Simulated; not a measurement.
V2O3 (corundum)

```xyz
10
Lattice="2.4866 1.4357 4.6698 -2.4866 1.4357 4.6698 0.0000 -2.8713 4.6698" Properties=species:S:1:pos:R:3 pbc="T T T"
V      0.0000     0.0000    11.8719
V      0.0000     0.0000     9.1423
V      0.0000     0.0000     2.1376
V      0.0000     0.0000     4.8671
O     -0.9363    -1.4357     5.8373
O      1.7115    -0.0930     5.8373
O     -0.7752     1.5287     5.8373
O      0.9363     1.4357     8.1722
O     -1.7115     0.0930     8.1722
O      0.7752    -1.5287     8.1722
```

This relaxed cell (volume V₀) is scaled evenly in all directions, its shape held. The atoms relax within the cell's symmetry.

Level of theory: r2SCAN (plane waves to 500 eV, PAW, scalar-relativistic). k mesh 11×11×11 (Γ-centred), Fermi-Dirac smearing 0.05 eV. Energies are smeared free energies. Compression counts positive. At this level the bands of V2O3 touch or barely overlap. Relaxed V2O3 ends ferromagnetic. V2O3 is run spin-polarised and with no Hubbard U. V2O3 was relaxed with its symmetry unable to fall. The magnetic order is the one the run started from; other orders were not tried. The zero of ΔE is the relaxed starting cell.

```tsv
V/V₀	P (GPa)	ΔE (eV/atom)
0.940	16.4	[?]
0.952	12.7	0.018
0.964	9.2	0.010
0.976	5.9	0.004
0.988	2.9	0.001
1.000	0.0	0.000
1.012	-2.7	0.001
1.024	-5.2	0.004
1.036	-7.6	0.009
1.048	-9.8	0.015
1.060	-11.9	[?]
```

Task: What belongs in the gaps?

Result: 
- 0.940, ΔE (eV/atom): 0.029
- 1.060, ΔE (eV/atom): 0.024

(A scan under strain: stresses follow from slopes of the energy per volume, elastic moduli from its curvatures.)
